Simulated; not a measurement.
A run. Input:

Input:
```yaml
crystal:
  lattice:
    - [2.8535240699, 0.0, 0.0]
    - [-1.4267620349, 2.4712243348, 0.0]
    - [0.0, 0.0, 5.7879067818]
  atoms:
    - { symbol: W, position: [0.0, 0.0, 0.0] }
    - { symbol: W, position: [0.0, 0.0, 0.5] }
    - { symbol: N, position: [0.3333333333, 0.6666666667, 0.25] }
    - { symbol: N, position: [0.6666666667, 0.3333333333, 0.75] }
kpoints:
  mp_grid: { grid: [16, 16, 7] }
basis: { xc_grid: 2 }
hamiltonian:
  xc: pbe
  pseudopotentials: { kind: paw }
scf:
  occupations: { method: gaussian, width: 0.05 }
relax:
  f_tol: 0.01
  max_steps: 60
  cell: { stress_tol: 0.03 }
output: { eigenvalues: true }
```

Output (shortened):

```
Pseudopotential: W, paw, valence charge 14
Pseudopotential: N, paw, valence charge 5
Functional definition: PBE
Crystal: 4 atoms, lattice volume = 40.815 Å³
Basis set: ecut = 420 eV, 799 PW (Γ), exchange–correlation on 40×40×80 points (8 copies of the dense FFT grid, shifted against one another)
Bands: 23, of which v1, the nominal top of the filled ones, is band 19 counted from 1 (18 counted from 0)
Symmetry: 24 space group operations
Space group: P63/mmc (ITA 194), of the structure as read, at distance tolerance 3.4e-5 Å
k-points: 120 of 1792
SCF iter   1: F=—  HF=-21538.364042 eV  |F-HF|=—  |Δ(HF+E_count)|=         —  Δρ=8.48e-3  dr2=3.66e-2  ethr=1.77e-3  ⟨swp⟩=5.8  Hψ=12678  notcnv=0
preconditioner: auto → Kerker (q_TF=auto, 2.696 Å⁻¹)
SCF iter   2: F=—  HF=-21538.356789 eV  |F-HF|=—  |Δ(HF+E_count)|=   7.25e-3  Δρ=4.72e-3  dr2=9.09e-3  ethr=9.63e-5  ⟨swp⟩=1.3  Hψ=3772  notcnv=0  defer=1
SCF iter   3: F=—  HF=-21538.354454 eV  |F-HF|=—  |Δ(HF+E_count)|=   2.33e-3  Δρ=1.70e-3  dr2=1.62e-3  ethr=2.39e-5  ⟨swp⟩=2.4  Hψ=3711  notcnv=0  defer=1
SCF iter   4: F=—  HF=-21538.354004 eV  |F-HF|=—  |Δ(HF+E_count)|=   4.50e-4  Δρ=3.80e-4  dr2=2.88e-5  ethr=4.26e-6  ⟨swp⟩=2.0  Hψ=3881  notcnv=0  defer=1
SCF iter   5: F=—  HF=-21538.353988 eV  |F-HF|=—  |Δ(HF+E_count)|=   1.66e-5  Δρ=5.65e-5  dr2=5.68e-7  ethr=7.59e-8  ⟨swp⟩=2.5  Hψ=4892  notcnv=0  defer=4
SCF iter   6: F=-21538.353988 eV  HF=-21538.353988 eV  |F-HF|=2.62e-9  |Δ(HF+E_count)|=   2.15e-7  Δρ=7.57e-6  dr2=1.72e-8  ethr=2.63e-10  ⟨swp⟩=7.5  Hψ=12576  notcnv=0
SCF 1 converged in 6 iterations: F = -21538.353988 eV  dr2 = 1.72e-8
relax step   1: F+E_penalty+E_count = -21538.35398783 eV  Δ(F+E_penalty+E_count) = +0.000e0 eV  max|allowed force component| = 1.133e-16 eV/Å  Δτ_max = 0.0000 Å  P = +0.058 GPa  Ω = 40.815 Å³  (6 SCF iters, dr2 threshold 1.00e-7 eV, accepted)
Crystal: 4 atoms, lattice volume = 40.717 Å³
iter 1 solved again at ethr=4.24e-6 eV; its pass at ethr=3.10e-3 eV (dr2=1.61e-3 eV) is discarded
SCF iter   1: F=—  HF=-21538.354503 eV  |F-HF|=—  |Δ(HF+E_count)|=         —  Δρ=2.00e-3  dr2=1.55e-3  ethr=4.24e-6  ⟨swp⟩=1.8  Hψ=16999  notcnv=0
preconditioner: auto → Kerker (q_TF=auto, 2.697 Å⁻¹)
SCF iter   2: F=—  HF=-21538.354155 eV  |F-HF|=—  |Δ(HF+E_count)|=   3.47e-4  Δρ=1.09e-3  dr2=5.29e-4  ethr=4.08e-6  ⟨swp⟩=1.7  Hψ=3314  notcnv=0
SCF iter   3: F=—  HF=-21538.353980 eV  |F-HF|=—  |Δ(HF+E_count)|=   1.75e-4  Δρ=4.33e-4  dr2=7.27e-5  ethr=1.39e-6  ⟨swp⟩=2.0  Hψ=3885  notcnv=0
SCF iter   4: F=—  HF=-21538.353934 eV  |F-HF|=—  |Δ(HF+E_count)|=   4.61e-5  Δρ=1.05e-4  dr2=2.75e-6  ethr=1.91e-7  ⟨swp⟩=2.0  Hψ=4087  notcnv=0
SCF iter   5: F=-21538.353934 eV  HF=-21538.353934 eV  |F-HF|=3.61e-8  |Δ(HF+E_count)|=   3.24e-7  Δρ=1.58e-5  dr2=8.15e-8  ethr=1.05e-9  ⟨swp⟩=6.5  Hψ=13011  notcnv=0
SCF 2 converged in 5 iterations: F = -21538.353934 eV  dr2 = 8.15e-8
relax step   2: F+E_penalty+E_count = -21538.35393376 eV  Δ(F+E_penalty+E_count) = +5.407e-5 eV  max|allowed force component| = 1.180e-16 eV/Å  Δτ_max = 0.0000 Å  P = +0.639 GPa  Ω = 40.717 Å³  energy of the carried Pulay correction = +2.967e-4 eV  (5 SCF …
Crystal: 4 atoms, lattice volume = 40.814 Å³
iter 1 solved again at ethr=1.12e-6 eV; its pass at ethr=3.10e-3 eV (dr2=4.24e-4 eV) is discarded
SCF iter   1: F=—  HF=-21538.355520 eV  |F-HF|=—  |Δ(HF+E_count)|=         —  Δρ=1.25e-3  dr2=6.16e-4  ethr=1.12e-6  ⟨swp⟩=2.9  Hψ=16879  notcnv=0
preconditioner: auto → Kerker (q_TF=auto, 2.696 Å⁻¹)
SCF iter   2: F=—  HF=-21538.355379 eV  |F-HF|=—  |Δ(HF+E_count)|=   1.41e-4  Δρ=6.43e-4  dr2=1.88e-4  ethr=1.12e-6  ⟨swp⟩=2.0  Hψ=3660  notcnv=0
SCF iter   3: F=—  HF=-21538.355318 eV  |F-HF|=—  |Δ(HF+E_count)|=   6.17e-5  Δρ=2.54e-4  dr2=2.71e-5  ethr=4.95e-7  ⟨swp⟩=2.0  Hψ=3886  notcnv=0
SCF iter   4: F=—  HF=-21538.355287 eV  |F-HF|=—  |Δ(HF+E_count)|=   3.09e-5  Δρ=6.10e-5  dr2=1.08e-6  ethr=7.14e-8  ⟨swp⟩=2.0  Hψ=4095  notcnv=0
SCF iter   5: F=—  HF=-21538.355287 eV  |F-HF|=—  |Δ(HF+E_count)|=   3.73e-7  Δρ=9.18e-6  dr2=2.09e-8  ethr=2.83e-9  ⟨swp⟩=2.4  Hψ=4553  notcnv=0
SCF iter   6: F=—  HF=-21538.355287 eV  |F-HF|=—  |Δ(HF+E_count)|=   4.50e-9  Δρ=1.84e-6  dr2=1.03e-9  ethr=5.49e-11  ⟨swp⟩=2.3  Hψ=4438  notcnv=0
SCF iter   7: F=—  HF=-21538.355287 eV  |F-HF|=—  |Δ(HF+E_count)|=  1.82e-10  Δρ=3.70e-7  dr2=5.09e-11  ethr=2.71e-12  ⟨swp⟩=2.1  Hψ=3932  notcnv=0
SCF iter   8: F=-21538.355287 eV  HF=-21538.355287 eV  |F-HF|=0.00e0  |Δ(HF+E_count)|=  2.18e-11  Δρ=8.37e-8  dr2=2.37e-12  ethr=1.00e-12  ⟨swp⟩=5.9  Hψ=12244  notcnv=0
SCF 3 converged in 8 iterations: F = -21538.355287 eV  dr2 = 2.37e-12
relax step   3: F+E_penalty+E_count = -21538.35528712 eV  Δ(F+E_penalty+E_count) = -1.299e-3 eV  max|allowed force component| = 2.209e-16 eV/Å  Δτ_max = 0.0000 Å  P = -0.089 GPa  Ω = 40.814 Å³  energy of the carried Pulay correction = -5.098e-6 eV  (8 SCF iters, accepted)
Crystal: 4 atoms, lattice volume = 40.798 Å³
iter 1 solved again at ethr=1.99e-8 eV; its pass at ethr=3.10e-3 eV (dr2=7.55e-6 eV) is discarded
SCF iter   1: F=—  HF=-21538.355387 eV  |F-HF|=—  |Δ(HF+E_count)|=         —  Δρ=1.64e-4  dr2=1.04e-5  ethr=1.99e-8  ⟨swp⟩=2.9  Hψ=16619  notcnv=0
preconditioner: auto → Kerker (q_TF=auto, 2.696 Å⁻¹)
SCF iter   2: F=—  HF=-21538.355363 eV  |F-HF|=—  |Δ(HF+E_count)|=   2.40e-5  Δρ=8.06e-5  dr2=2.91e-6  ethr=1.99e-8  ⟨swp⟩=2.0  Hψ=3777  notcnv=0
SCF iter   3: F=—  HF=-21538.355362 eV  |F-HF|=—  |Δ(HF+E_count)|=   9.02e-7  Δρ=3.16e-5  dr2=4.58e-7  ethr=7.67e-9  ⟨swp⟩=2.3  Hψ=3950  notcnv=0
SCF iter   4: F=-21538.355362 eV  HF=-21538.355362 eV  |F-HF|=5.15e-9  |Δ(HF+E_count)|=   1.46e-7  Δρ=7.53e-6  dr2=1.60e-8  ethr=2.90e-10  ⟨swp⟩=5.1  Hψ=10042  notcnv=0
SCF 4 converged in 4 iterations: F = -21538.355362 eV  dr2 = 1.60e-8
relax step   4: F+E_penalty+E_count = -21538.35536196 eV  Δ(F+E_penalty+E_count) = -7.484e-5 eV  max|allowed force component| = 1.943e-16 eV/Å  Δτ_max = 0.0000 Å  P = +0.029 GPa  Ω = 40.798 Å³  energy of the carried Pulay correction = +4.280e-5 eV  (4 SCF …
Crystal: 4 atoms, lattice volume = 40.802 Å³
iter 1 solved again at ethr=4.62e-10 eV; its pass at ethr=3.10e-3 eV (dr2=1.75e-7 eV) is discarded
SCF iter   1: F=—  HF=-21538.355373 eV  |F-HF|=—  |Δ(HF+E_count)|=         —  Δρ=2.50e-5  dr2=2.09e-7  ethr=4.62e-10  ⟨swp⟩=2.6  Hψ=16364  notcnv=0
preconditioner: auto → Kerker (q_TF=auto, 2.696 Å⁻¹)
SCF iter   2: F=—  HF=-21538.355351 eV  |F-HF|=—  |Δ(HF+E_count)|=   2.16e-5  Δρ=1.01e-5  dr2=2.66e-8  ethr=4.62e-10  ⟨swp⟩=2.0  Hψ=4048  notcnv=0
SCF iter   3: F=—  HF=-21538.355351 eV  |F-HF|=—  |Δ(HF+E_count)|=   5.54e-9  Δρ=4.12e-6  dr2=5.16e-9  ethr=1.18e-11  ⟨swp⟩=4.7  Hψ=9369  notcnv=0
SCF iter   4: F=-21538.355351 eV  HF=-21538.355351 eV  |F-HF|=2.91e-11  |Δ(HF+E_count)|=   1.30e-9  Δρ=5.31e-7  dr2=9.28e-11  ethr=1.18e-11  ⟨swp⟩=4.1  Hψ=9113  notcnv=0
SCF 5 converged in 4 iterations: F = -21538.355351 eV  dr2 = 9.28e-11
relax step   5: F+E_penalty+E_count = -21538.35535145 eV  Δ(F+E_penalty+E_count) = +1.051e-5 eV  max|allowed force component| = 1.688e-16 eV/Å  Δτ_max = 0.0000 Å  P = -0.001 GPa  Ω = 40.802 Å³  energy of the carried Pulay correction = +3.166e-5 eV  (4 SCF …
Crystal: 4 atoms, lattice volume = 40.802 Å³
iter 1 solved again at ethr=9.95e-9 eV; its pass at ethr=3.10e-3 eV (dr2=3.78e-6 eV) is discarded
SCF iter   1: F=—  HF=-21538.355364 eV  |F-HF|=—  |Δ(HF+E_count)|=         —  Δρ=2.48e-5  dr2=2.56e-8  ethr=9.95e-9  ⟨swp⟩=4.0  Hψ=21502  notcnv=0
preconditioner: auto → Kerker (q_TF=auto, 2.696 Å⁻¹)
SCF iter   2: F=—  HF=-21538.355343 eV  |F-HF|=—  |Δ(HF+E_count)|=   2.15e-5  Δρ=1.31e-5  dr2=6.95e-9  ethr=6.73e-11  ⟨swp⟩=2.0  Hψ=4119  notcnv=0
SCF iter   3: F=—  HF=-21538.355343 eV  |F-HF|=—  |Δ(HF+E_count)|=   3.03e-8  Δρ=8.52e-7  dr2=1.29e-10  ethr=1.83e-11  ⟨swp⟩=2.0  Hψ=4064  notcnv=0
SCF iter   4: F=-21538.355343 eV  HF=-21538.355343 eV  |F-HF|=0.00e0  |Δ(HF+E_count)|=  5.46e-11  Δρ=2.78e-7  dr2=1.19e-11  ethr=1.00e-12  ⟨swp⟩=7.2  Hψ=14001  notcnv=0
SCF 6 converged in 4 iterations: F = -21538.355343 eV  dr2 = 1.19e-11
relax step   6: F+E_penalty+E_count = -21538.35534281 eV  Δ(F+E_penalty+E_count) = +8.647e-6 eV  max|allowed force component| = 1.573e-16 eV/Å  Δτ_max = 0.0000 Å  P = -0.003 GPa  Ω = 40.802 Å³  stress off target by 1.99e-2 GPa  SCF on the basis re-selected at …
basis re-selected at this cell: Δ(F+E_penalty+E_count) = +8.647e-6 eV, ΔP = -0.002 GPa vs the last step
the relaxation is at rest under the 24 symmetry operations that the run kept from its start: a minimum is not shown …
SCF converged after 4 iterations
Stability not checked: this state was not tested for a lower state beside it, because too few of the mixer's solves of this state at the end of the SCF gave a …
Free energy (F): -21538.355343 eV
Harris-Foulkes:  -21538.355343 eV  (|F-HF|=0.00e0)
Internal energy: -21538.353568 eV  (E = F + TS)
E sigma→0 (E₀):  -21538.354455 eV
Entropy (-TS):   -0.001775 eV (-0.444 meV/atom)
Fermi energy:    22.290535 eV
--- Per-component energies (eV) ---
  E_band       = -86.445624
  E_kinetic    = 1168.910473
  E_local      = -1384.581503  (includes V_loc(G=0)·N_el)
  E_nonlocal   = 91.342028
  E_hartree    = 479.671215
  E_xc         = -655.907565
  E_vxc        = -633.067210  (∫ρ·V_xc dr)
  E_paw        = -17379.520687  (= ΣΔE_a)
  E_vpaw       = -288.391902  (= ΣTr[D̂ρ^β])
  E_aug_tail   = 0.000053  (compensation charges beyond the density's cutoff)
  E_ewald      = -3858.267583
  E_smearing   = -0.001775  (= −TS)
  E_closure    = 0.000000  (closes the sum)
  Σ components = -21538.355343   (vs F -21538.355343, Δ=0.00e0)
  [band-id]    e_kinetic+e_local+e_nonlocal+2·e_hartree+e_vxc+e_vpaw+e_augmentation_tail = -86.445630   (vs E_band -86.445624, Δ=-6.03e-6)
--- Forces (eV/Å), atoms counted from 1 ---
  atom   1  W      0.00000000     0.00000000     0.00000000
  atom   2  W      0.00000000     0.00000000     0.00000000
  atom   3  N      0.00000000     0.00000000     0.00000000
  atom   4  N      0.00000000     0.00000000     0.00000000
  max |Σ_I F_I| component: 7.40e-17 eV/Å
--- Stress (GPa, compression-positive) ---
       -0.014526       0.000000       0.000000
        0.000000      -0.014526       0.000000
        0.000000       0.000000       0.019851
  P = ⅓ Tr σ = -0.0031 GPa (-0.031 kbar)
--- Band table (eV; the first three rows and the last of 120) ---
  k-point 0: bands = ["-52.8451", "-52.8138", "-17.6870", "-17.0473", "-16.6352", "-16.6352", "-16.5830", "-16.5830", "3.6082", "6.0983", "11.8076", "16.3901", "16.3901", "16.4990", "17.9703", "19.6949", "19.6949", "20.5085", "20.5085", "21.3115", "21.3115", …
  k-point 1: bands = ["-52.8435", "-52.8154", "-17.6568", "-17.0806", "-16.6326", "-16.6326", "-16.5856", "-16.5856", "3.7070", "5.9279", "12.0403", "16.1366", "16.4759", "16.4759", "18.2744", "19.1502", "19.1502", "21.0256", "21.0256", "21.3692", "21.3692", …
  k-point 2: bands = ["-52.8392", "-52.8197", "-17.5715", "-17.1729", "-16.6254", "-16.6254", "-16.5928", "-16.5928", "3.9914", "5.4969", "12.6567", "15.3627", "16.7307", "16.7307", "18.3913", "18.3913", "18.9340", "21.5264", "21.5264", "21.6133", "21.6133", …
  k-point 119: bands = ["-52.7483", "-52.7417", "-17.3485", "-17.3273", "-17.2308", "-17.2259", "-17.2095", "-17.1064", "6.1424", "6.1962", "13.9845", "14.0359", "14.9353", "15.3197", "15.5153", "15.9909", "20.3621", "20.4269", "23.2268", "23.5923", …
--- Relaxed structure (5 steps of the walk, 4 accepted, 1 SCFs on fresh bases) ---
  F+E_penalty+E_count = -21538.35534281 eV   max|allowed force component| = 1.573e-16 eV/Å   (the final SCF, on the basis selected at the relaxed cell)
  cell:  # Å, volume = 40.8019 Å³
    - [2.8475980964722214, -2.8807541070571238e-11, 0.0]
    - [-1.4237990482111627, 2.4660922913275587, 0.0]
    - [1.902893829994978e-19, 0.0, 5.81021049577864]
  atoms:
    - { symbol: W, position: [0.0, 0.0, 0.0] }
    - { symbol: W, position: [0.0, 0.0, 0.4999999999999999] }
    - { symbol: N, position: [0.33333333333333326, 0.6666666666666666, 0.24999999999999994] }
    - { symbol: N, position: [0.6666666666666665, 0.3333333333333333, 0.7499999999999998] }
```

Cost: very roughly 30 core-seconds on shared cores.

Space group P6_3/mmc (NiAs type). The start of the workflow was typed in or built on a structure type; neither database checked (COD, Materials Project) lists it. COD files the formula under space group No. 187, 225, so this cell is another polymorph or a model. Whether it is the stable phase at ambient conditions was not checked. The cell was relaxed with PBE under the symmetry of its start; its stability against distortions is not shown here. The run is not spin-polarised. Scalar-relativistic: spin–orbit coupling is off unless named, which matters more the heavier the elements.

Potentials: the later of the program's two PAW sets.

The program is a plane-wave DFT code.
